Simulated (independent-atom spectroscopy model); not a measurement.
Ion backscattering of Er₆InCo₂

Material: Er₆InCo₂, density 9.412 g/cm³ (from a DFT-relaxed cell). Simulated ion backscattering from a thin film (Rutherford cross sections with L'Ecuyer screening, mean atomic weights, no energy loss or resonances); ideal resolution, and atoms about as light as the ion give no peak.

Conditions: 2 MeV ⁴He ions, scattering angle 170°.

```
energy (keV)  assignment  relative intensity  kinematic factor  cross section (b/sr)
        1527          Co                 5.3            0.7634                 0.947
        1741          In                 8.7            0.8707                  3.12
        1819          Er               100.0            0.9094                  5.99
```

**Question.** How do the shares of the listed intensity compare with the atomic fractions?

**Answer.** Er: 87.8 % of the intensity, 66.7 % of the atoms; In: 7.6 % of the intensity, 11.1 % of the atoms; Co: 4.6 % of the intensity, 22.2 % of the atoms. The Rutherford cross section grows roughly as Z².
